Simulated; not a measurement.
## Data sheet: Al₂ZnTe₄ (DFT)

Al2ZnTe4:
```
Al2ZnTe4
1.0
   -2.98095     2.98095     5.88809
    2.98095    -2.98095     5.88809
    2.98095     2.98095    -5.88809
Al Zn Te
2 1 4
Cartesian
  2.98095   0.00000   2.94405
  0.00000   0.00000   5.88809
  0.00000   0.00000   0.00000
 -1.38163   1.58937   4.30752
  1.58937   1.38163   7.46867
  4.36258   1.39158  -1.58058
  1.39158   1.59932   1.58058
```

Space group I-4 (No. 82); conventional cell a = b = 5.9619 Å, c = 11.7762 Å, α = β = γ = 90.00°.

Method: PBEsol (plane waves, PAW). The cell and atoms are relaxed at this level. Other levels are named where they apply.

### Cell and energy

```json
{
 "volume_per_atom": "29.90 Å³",
 "density": "5.00 g/cm³",
 "Formation energy from the elements (no fitted shifts)": "-0.41 eV/atom"
}
```

### Electronic structure

```json
{
 "band_gap": "1.56 eV (indirect)",
 "valence_band_maximum": "at Γ",
 "conduction_band_minimum": "at M",
 "smallest_direct_gap_on_the_standard_path": "1.69 eV",
 "electron_effective_mass": "0.22, 0.40, 0.40 mₑ (principal values)",
 "Hole effective mass, band 1 of 2 at the edge": "0.56 along x, 0.52 along z (mₑ)",
 "Hole effective mass, band 2 of 2 at the edge": "0.14 along x, 0.52 along z (mₑ)",
 "Hole effective mass with spin–orbit coupling": "0.18, 0.18, 0.46 mₑ (principal values)",
 "HSE06 gap on the PBEsol cell": "2.32 eV",
 "Gap with spin–orbit coupling": "1.29 eV"
}
```

### Mechanics

```json
{
  "Bulk modulus (Birch–Murnaghan fit)": "34.4 GPa",
  "Pressure derivative B′": "5.2"
}
```

The first step of the workflow began from a Materials Project structure, measured or hypothetical; the Crystallography Open Database files this formula in space group No. 82, but the cells were not matched. Its standing as an ambient phase is unchecked. The PBEsol relaxation kept the symmetry of its start; whether a distortion lowers the energy is not shown. The references are the lowest solids computed at this level, not always the standard phases. Spin–orbit coupling is left out wherever it is not named.

Potentials: the later of the program's two PAW sets.
